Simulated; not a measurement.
**What DFT gives for YbSi2Au2**

```xyz
5
Lattice="-0.0060 4.3397 0.0186 4.3341 -0.0060 -0.0008 2.1650 2.1450 -5.0439" Properties=species:S:1:pos:R:3 pbc="T T T"
Au    2.1372    4.4008   -2.4596
Au    4.3605    1.9144   -2.5363
Yb    0.0936    4.1298   -0.0043
Si    2.2090    2.2282   -1.1679
Si    4.3994    4.2317   -3.8622
```

Single point with PBE, with U_eff = 6.59 eV on Yb f (all-electron-ortho-atomic projectors), collinear spin. Cutoff 420 eV, PAW datasets, 5×5×4 (shifted by 0.5, 0.5, 0 steps) k mesh, gaussian filling (width 0.0112 eV).

The state carries no moments; the state need not be the lowest.

Task: Which atom feels the largest force, and which way?

Result: The largest is on Au2: 1.27 eV/Å, components (-0.14, 1.25, 0.20). It makes 155° with the line to a nearest neighbour, Si5 at 2.43 Å, pointing away from it.

Task: Is the cell too large or too small?

Result: The pressure is 2.6 GPa (compression positive), so with the atoms held at these fractions the cell would first expand; the forces are large, so a full relaxation may end otherwise. The principal stresses 0.2, 3.2, 4.2 GPa differ, so its shape would change too.

Task: What happens at the Fermi level?

Result: It is a metal, with about 1.7 states/eV a cell as the mean within 0.25 eV of the Fermi level, mostly Si p (44 %), Yb d (22 %) and Au d (15 %).

Origin: a strained cell with displaced atoms, so it need not be a known compound. Caveats: the input typed no starting moments; the k mesh is coarse if the cell is a metal.

Time and hardware: the run behind this (5 atoms in its input) took 37 s of wall time on one thread (processor not recorded). The program was a development build.
